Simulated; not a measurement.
Values for one crystal, relaxed and computed with DFT-PBEsol with PAW potentials; other levels are named.

* **Volume per atom**: 15.51 Å³
* **Electronic character**: metallic (no gap)
* **Density of states at the Fermi level**: 0.50 states/eV per atom (mean over ±0.08 eV)
* **Hill bulk and shear moduli**: 302 and 143 GPa
* **Young's modulus**: 370 GPa
* **Elastic constants (relaxed ions, GPa)**: C11 = 525, C12 = 190, C44 = 128
* **Formation energy from the elements (no fitted shifts)**: -0.013 eV/atom

Pick the material that matches.
A) MoW, CsCl type
B) MoPd, rock salt
C) PtW, rock salt
D) GaNi, CsCl type

A, MoW, CsCl type

Space group Pm-3m (CsCl type). The start of the workflow was typed in or built on a structure type; neither database checked (COD, Materials Project) lists it. Whether it is the stable phase at ambient conditions was not checked. Symmetry was held in the PBEsol relaxation; of distortions, only those at the zone centre were tested. No spin polarisation was allowed. As this level gives no gap, shear constants depend on the k-mesh and smearing (Fermi–Dirac, 0.1 eV here). The references are the lowest solids computed at this level, not always the standard phases. Spin–orbit coupling is left out wherever it is not named.

Potentials: the earlier of the program's two PAW sets. The files were generated under PBE; for other functionals the program regenerates the frozen cores, and for LDA and PBEsol the local potential too.
